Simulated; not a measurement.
**Bi₂Te₂Pb₂S₃: gradients before and after relaxing the atoms**

Start: an entry of the Crystallography Open Database (COD; perhaps a calculated or model structure), atoms as given.

```cif
data_Bi2Te2Pb2S3
_symmetry_space_group_name_H-M 'P-3m1'
_symmetry_Int_Tables_number 164
_cell_length_a 4.2579
_cell_length_b 4.2579
_cell_length_c 16.9431
_cell_angle_alpha 90.000
_cell_angle_beta 90.000
_cell_angle_gamma 120.000
loop_
_atom_site_label
_atom_site_type_symbol
_atom_site_symmetry_multiplicity
_atom_site_Wyckoff_symbol
_atom_site_fract_x
_atom_site_fract_y
_atom_site_fract_z
Bi Bi 2 c 0.0000 0.0000 0.1948
Te Te 2 d 0.3333 0.6667 0.9106
Pb Pb 2 d 0.3333 0.6667 0.6012
S7 S 2 d 0.3333 0.6667 0.2982
S9 S 1 b 0.0000 0.0000 0.5000
```

One atom of each set is listed.

All values are calculated (DFT, PBE, plane waves and PAW, scalar-relativistic, 420 eV cutoff, Γ-centred 8×8×2 k-points, Fermi–Dirac smearing 0.02 eV), not measured.

The largest force at the start is 0.053 eV/Å. Relaxing the ions at fixed cell moves them by 0.011 Å at most (atom 1, Bi) and 0.008 Å rms.

| site | moved (Å) | first shell before | first shell after | V_zz before (10²¹ V/m²) | η before |
| --- | --- | --- | --- | --- | --- |
| Bi | 0.011 | 3 S at 3.02 Å, 3 Te at 3.04 Å | 3 S at 3.02 Å, 3 Te at 3.04 Å | -0.72 | 0.00 |
| Te | 0.003 | 3 Bi at 3.04 Å | 3 Bi at 3.04 Å | 0.60 | 0.00 |
| Pb | 0.004 | 6 S at 2.99–3.00 Å | 6 S at 2.99–3.00 Å | 0.59 | 0.00 |
| S7 | 0.011 | 3 Pb at 2.99 Å, 3 Bi at 3.02 Å | 3 Pb at 2.99 Å, 3 Bi at 3.02 Å | 0.19 | 0.00 |
| S9 | 0.000 | 6 Pb at 3.00 Å | 6 Pb at 3.00 Å | -0.23 | 0.00 |

(1) How do the gradients change?

Answers

(1) 

```json
{"site": "Bi", "V_zz after": "-0.73", "η after": "0.00", "change of V_zz": "-0.01"}
{"site": "Te", "V_zz after": "1.01", "η after": "0.00", "change of V_zz": "+0.41"}
{"site": "Pb", "V_zz after": "0.69", "η after": "0.00", "change of V_zz": "+0.10"}
{"site": "S7", "V_zz after": "0.14", "η after": "0.00", "change of V_zz": "-0.05"}
{"site": "S9", "V_zz after": "-0.28", "η after": "0.00", "change of V_zz": "-0.05"}
```

The largest change of V_zz is on Te, from 0.60 to 1.01. In per cent, |V_zz| changes by +2 on Bi, +69 on Te, +18 on Pb (all sites that start above 0.5).

Spin–orbit coupling is left out, which by the program's warning shifts gradients at and beside heavy atoms such as Bi and Pb by some per cent, and by up to a factor of two. With a gap of 0.4 eV on this mesh, small gradients can still move by 0.1 × 10²¹ V/m² or more as the k-mesh gets denser.

Cost: of two timed runs behind this (inputs of 9 atoms), the shorter took 29 s of wall time and the longer 58 s, on one thread of Arm Neoverse V2. Launch command: `dft run input.yaml --threads 1 --pin off --max-ram 3072MiB --backend cpu --events-out ev --progress --plain --runs-dir out`. The hosts were shared, so the times are rough. The program was a development build.
